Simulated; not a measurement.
Relaxing one composition in several structure types shows which are competitive, which pressure would favour, and how volume and gap change with structure.

The yardstick is ZrGe, rock salt. The reference is the lowest phase computed, which need not be the stable form in nature.

Levels of theory: energy: PBE, total energy at 0 K with the change to a 700 eV cutoff added (comparable within one formula alone); volume per atom: PBE, relaxed cell; gap: PBE; bulk modulus: PBE, equation-of-state fit.

Started from generated or typed cells, with no claim that the phase is known: ZrGe, NiAs type; ZrGe, NbAs type, I4₁md; ZrGe, WC type, P-6m2; ZrGe, CoSn type, P6/mmm; ZrGe, rock salt. No gap (0.00) means none at this level, which can close a small real gap. Spin–orbit coupling is left out unless named.

Working rules: ΔE = E − E_ref; ΔV = V − V_ref; temperature scale ΔE/k_B = 11.605 K/meV × ΔE.

```tsv
crystal	E (eV/atom)	V (Å³/atom)	gap (eV)	B₀ (GPa)	ΔE (meV/atom)	ΔV (Å³/atom)	ΔE/k_B (K)
ZrGe, NiAs type	−4239.991	21.56	0.00	100	249.4	1.00	2900
ZrGe, NbAs type, I4₁md	−4239.840	21.28	0.00	102	323.0	0.72	3700
ZrGe, WC type, P-6m2	−4239.870	19.77	0.00	102	293.0	−0.79	3400
ZrGe, CoSn type, P6/mmm	−4239.666	23.61	0.00	88.2	497.0	3.05	5800
ZrGe, rock salt, reference	−4240.163	20.56	0.00	110	0.0	0.00	0
```

Task: Check the column «ΔE (meV/atom)» against the rules: one row is wrong, and what depends on it inherits the slip. Find and correct it.

Result: The row of ZrGe, NiAs type shows 249.4. From its own inputs, ΔE = 1000 × (−4239.991 − (−4240.163)) = 172.0 meV/atom. Carried on: ΔE/k_B: 11.605 × 172.0 = 2000 K. The other rows agree with the rules.

With the correction: By ΔE (lowest first): ZrGe, rock salt (0.0 ± 5.0), ZrGe, NiAs type (172.0 ± 5.0), ZrGe, WC type, P-6m2 (293.0 ± 5.0), ZrGe, NbAs type, I4₁md (323.0 ± 5.0), ZrGe, CoSn type, P6/mmm (497.0 ± 5.0). The ± follows from allowances picked for this note (energy 0.004 eV/atom, 3 meV/atom on the figure itself), carried to first order and added in quadrature, each row's own inputs moving alone; ≈ joins neighbours closer than their two ± added in quadrature.

Vibrational free energy is left out, and phases that were not computed could lie lower. Rows are a sample of the computed phases of this formula. Limits of the draw: a spread of over 30 meV/atom, none over 0.9 eV/atom above the reference, within 8 meV/atom of the lowest or within 3 meV/atom of a neighbour. As a rule kept out of such tables: 4f compounds, open-shell compounds run without a Hubbard term, cells found unstable in the tests at hand, cells close to a higher symmetry, and runs set to a pressure or over 12 % in volume from the crystal's fullest run.
